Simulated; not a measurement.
A run. Input:

Input:
```yaml
crystal:
  lattice:
    - [3.0928177457, 0.0, 0.0]
    - [-1.5464088729, 2.6784587371, 0.0]
    - [0.0, 0.0, 5.0641998063]
  atoms:
    - { symbol: Li, position: [0.3333333333, 0.6666666667, 0.25] }
    - { symbol: Li, position: [0.6666666667, 0.3333333333, 0.75] }
kpoints:
  mp_grid: { grid: [15, 15, 8] }
  band_path:
    path:
      - [[0.0, 0.0, 0.0], [0.5, 0.0, 0.0], [0.3333333333, 0.3333333333, 0.0], [0.0, 0.0, 0.0], [0.0, 0.0, 0.5], [0.5, 0.0, 0.5], [0.3333333333, 0.3333333333, 0.5], [0.0, 0.0, 0.5]]  # Γ-M-K-Γ-A-L-H-A
      - [[0.5, 0.0, 0.5], [0.5, 0.0, 0.0]]  # L-M
      - [[0.3333333333, 0.3333333333, 0.5], [0.3333333333, 0.3333333333, 0.0]]  # H-K
    npoints: 12
hamiltonian:
  xc: r2scan
  pseudopotentials: { kind: paw }
scf:
  n_extra_bands: 8
  convergence: { dr2_threshold: 0.0000000001 }
  occupations: { method: gaussian, width: 0.1 }
checkpoint: { write: metal.run }
output:
  forces: true
  stress: true
  eigenvalues: true
  cutoff_correction: 700 eV
  dos:
    e_range: [-15.0, 12.0]
    de: 0.05
    nscf_kmesh: { grid: [23, 23, 12] }
    projected: { site_lists: { cell: [Li] } }
```

Output (shortened):

```
Pseudopotential: Li, paw, valence charge 3
Functional definition: r2SCAN
Crystal: 2 atoms, lattice volume = 41.952 Å³
Basis set: ecut = 500 eV, 1099 PW (Γ), exchange–correlation on 96×96×160 points (64 copies of the dense FFT grid, shifted against one another)
Bands: 11, of which v1, the nominal top of the filled ones, is band 3 counted from 1 (2 counted from 0)
Symmetry: 24 space group operations
Space group: P63/mmc (ITA 194), of the structure as read, at distance tolerance 3.5e-5 Å
k-points: 135 of 1800
SCF iter   1: F=—  HF=-410.271222 eV  |F-HF|=—  |Δ(HF+E_count)|=         —  Δρ=2.25e-3  dr2=7.16e-4  dr2_τ=6.35e-4  ethr=1.77e-3  ⟨swp⟩=4.9  Hψ=8403  notcnv=0  defer=23
preconditioner: auto → none
SCF iter   2: F=—  HF=-410.270839 eV  |F-HF|=—  |Δ(HF+E_count)|=   3.84e-4  Δρ=1.19e-3  dr2=2.53e-4  dr2_τ=1.75e-5  ethr=1.19e-5  ⟨swp⟩=2.0  Hψ=3754  notcnv=0  defer=296
SCF iter   3: F=—  HF=-410.270949 eV  |F-HF|=—  |Δ(HF+E_count)|=   1.10e-4  Δρ=1.37e-4  dr2=7.08e-6  dr2_τ=6.73e-7  ethr=4.21e-6  ⟨swp⟩=2.0  Hψ=1601  notcnv=0  defer=296
SCF iter   4: F=—  HF=-410.270953 eV  |F-HF|=—  |Δ(HF+E_count)|=   4.76e-6  Δρ=1.26e-5  dr2=4.77e-8  dr2_τ=5.79e-9  ethr=1.18e-7  ⟨swp⟩=2.1  Hψ=1597  notcnv=0  defer=296
SCF iter   5: F=—  HF=-410.270954 eV  |F-HF|=—  |Δ(HF+E_count)|=   6.12e-7  Δρ=2.11e-6  dr2=9.95e-10  dr2_τ=9.68e-11  ethr=7.96e-10  ⟨swp⟩=2.0  Hψ=1616  notcnv=0  defer=296
SCF iter   6: F=-410.270954 eV  HF=-410.270954 eV  |F-HF|=2.96e-12  |Δ(HF+E_count)|=   5.31e-9  Δρ=2.52e-7  dr2=3.24e-11  dr2_τ=1.10e-12  ethr=1.67e-12  ⟨swp⟩=7.6  Hψ=5606  notcnv=0
SCF 1 converged in 6 iterations: F = -410.270954 eV  dr2 = 3.24e-11
NSCF: frozen V_eff on 111 k-points
NSCF: frozen V_eff on 392 k-points
SCF converged after 6 iterations
Free energy (F): -410.270954 eV
Harris-Foulkes:  -410.270954 eV  (|F-HF|=2.96e-12)
Internal energy: -410.266060 eV  (E = F + TS)
E sigma→0 (E₀):  -410.268507 eV
Entropy (-TS):   -0.004894 eV (-2.447 meV/atom)
Estimated correction to a cutoff of 700 eV: -0.000374 eV
Fermi energy:    0.966463 eV
--- Per-component energies (eV) ---
  E_band       = -189.784941
  E_kinetic    = 42.258444
  E_local      = -266.621948  (includes V_loc(G=0)·N_el)
  E_nonlocal   = -66.654416
  E_hartree    = 79.286512
  E_xc         = -19.180366
  E_vxc        = -27.327924  (∫ρ·V_xc dr)
  E_paw        = -43.634218  (= ΣΔE_a)
  E_vpaw       = -31.667053  (= ΣTr[D̂ρ^β])
  E_aug_tail   = -0.000202  (compensation charges beyond the density's cutoff)
  E_vtau       = 1.655110  (kinetic-family band-sum trace: ∫τ·v_τ [+ j·A + Jᵃ·Aᵃ] dr)
  E_ewald      = -135.719868
  E_smearing   = -0.004894  (= −TS)
  E_closure    =  0.000000  (closes the sum)
  Σ components = -410.270954   (vs F -410.270954, Δ=0.00e0)
  [band-id]    e_kinetic+e_local+e_nonlocal+2·e_hartree+e_vxc+e_vpaw+e_augmentation_tail+e_vtau = -189.784963   (vs E_band -189.784941, Δ=-2.23e-5)
--- Forces (eV/Å), atoms counted from 1 ---
  atom   1  Li     0.00000000     0.00000000     0.00000000
  atom   2  Li     0.00000000     0.00000000     0.00000000
  max |Σ_I F_I| component: 1.16e-18 eV/Å
--- Stress (GPa, compression-positive) ---
       -0.000160       0.000000       0.000000
        0.000000      -0.000160       0.000000
        0.000000       0.000000       0.003374
  P = ⅓ Tr σ = 0.0010 GPa (0.010 kbar)
--- Band table (eV; the first three rows and the last of 135) ---
  k-point 0: bands = ["-47.1898", "-47.1733", "-2.9166", "0.9660", "3.9373", "14.4561", "14.4561", "15.8586", "15.8586", "16.5853", "18.6149"]
  k-point 1: bands = ["-47.1892", "-47.1739", "-2.8406", "0.5418", "4.5380", "14.5304", "14.5304", "15.4834", "15.8760", "15.8760", "19.1961"]
  k-point 2: bands = ["-47.1874", "-47.1757", "-2.6128", "-0.2545", "5.8614", "13.5072", "14.7463", "14.7463", "15.8831", "15.8831", "19.1651"]
  k-point 134: bands = ["-47.1690", "-47.1690", "3.3060", "3.3060", "3.9009", "3.9009", "7.5072", "7.5072", "13.6970", "13.6970", "16.5709"]
```

Cost: very roughly 15 core-seconds on shared cores.

Space group P6_3/mmc (hcp (Mg type)). The workflow started from a Materials Project entry (that database holds measured and hypothetical structures alike); the Crystallography Open Database files this formula in space group No. 194, but the cells were not matched. It is not the phase usual at ambient conditions (space group No. 229). The cell was relaxed with r²SCAN under the symmetry of its start; its stability against distortions is not shown here.

Potentials: the later of the program's two PAW sets.

The program is a plane-wave DFT code.
